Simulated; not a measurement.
# Reading a calculation: AcBi in the zincblende structure

The computed numbers are results of PBE, scalar-relativistic (no spin polarisation) in a plane-wave PAW code at 600 eV, 8×8×8 k-mesh, Gaussian smearing of 0.05 eV. The datasets are the program's generated set soft_2.

The structure was built from a prototype; whether the compound forms in it isn't claimed.

The relaxed structure (symmetry read at 0.01 Å). The structure is cubic, space group F-43m (No. 216). Conventional cell: a = 7.654 Å, b = 7.654 Å, c = 7.654 Å, α = 90.00°, β = 90.00°, γ = 90.00°. Ac (site symmetry -43m) is surrounded by 4 Bi at 3.31 Å. Bi (site symmetry -43m) is surrounded by 4 Ac at 3.31 Å. (Shells end 15 % past the nearest neighbour.)

Question: Should it be a metal or an insulator?

Answer: Formal charges Ac³⁺, Bi³⁻ balance and leave closed shells on every ion, so a band insulator is expected, and the gap is 0.89 eV.

Question: What kind of gap is it?

Answer: It is indirect: 0.89 eV, against 1.29 eV for the smallest direct gap. Within 0.6 eV of the edges the projected states are 67 % Bi 6p at the top of the valence band and 84 % Ac 6d at the bottom of the conduction band. Spin–orbit coupling, left out here, shifts 6p levels by as much as this gap and could close it. The valence edge mixes anion p with metal states, so the bond is partly covalent and the gap isn't a plain transfer from Bi to Ac.

Question: How ionic is it?

Answer: Bader charges against formal ones: Ac +1.60 (+3), Bi −1.60 (−3). The cations give up 53 % of the formal charge; Bader charges stay under formal ones because the anions' density reaches into the cations' basins, the more so the higher the formal charge and the softer the anion.

Question: How stiff is it, in energy terms?

Answer: B0·V0 = 27.1 GPa × 56.12 Å³ = 9.48 eV/atom sets the scale: near the minimum ΔE ≈ ½ B0 V0 x², with x = V/V0 − 1, and a pressure of 0.27 GPa squeezes the volume by about 1 %. At the ends of the curve: x = −5.6 % predicts 14.8 meV/atom and the run gives 16.4; x = +9.9 % predicts 46.3 meV/atom and the run gives 39.3. The curve is steeper than the parabola on the compressed side and flatter on the expanded side: the bulk modulus rises with pressure.

Question: Which Debye temperature follows from the elastic moduli?

Answer: K = 27 GPa and G = 1.7 GPa (Hill). With a density of 6.457 g/cm³ (mean mass 218.0 u, 56.06 Å³/atom), K = 27.19 and G = 1.67 GPa from the unrounded constants, v_l = √((K + 4G/3)/ρ) = 2130 m/s and v_t = √(G/ρ) = 510 m/s. The mean [(1/v_l³ + 2/v_t³)/3]^(−1/3) is 580 m/s, and θ_D = (ħ/k_B)(6π²/V)^(1/3) v_m ≈ 45 K, with V the volume an atom.

All results together:

| Property | Result |
| --- | --- |
| Volume | 56.06 Å³/atom |
| Band gap | 0.89 eV |
| Smallest direct gap | 1.29 eV |
| Bader charges | Ac 1.60; Bi -1.60 e |
| f electrons (orthogonalised atomic orbitals) | Ac 0.28 |
| Formation energy from the elements (0 K, uncorrected) | -0.53 eV/atom |
| Bulk modulus (Birch–Murnaghan) | 27 GPa |
| Pressure derivative B0′ | 4.2 |
| Shear modulus (Hill) | 1.7 GPa |
| Young's modulus | 4.9 GPa |
| Poisson's ratio | 0.47 |
| Elastically stable | barely (least eigenvalue 1.6 GPa), so the shear moduli are uncertain |

Kohn–Sham gaps of semilocal functionals lie under measured ones, often by a third or more. Spin–orbit coupling, which matters for such heavy elements, is left out.

Wall time of the runs with 2 atoms in the input, where recorded: PBE single point (8 runs), 26 s to 1.8 min each; PBE elastic-constant run, 4.7 min. They ran on 2 threads (processor not recorded). This isn't a like-for-like benchmark. The program was a development build.
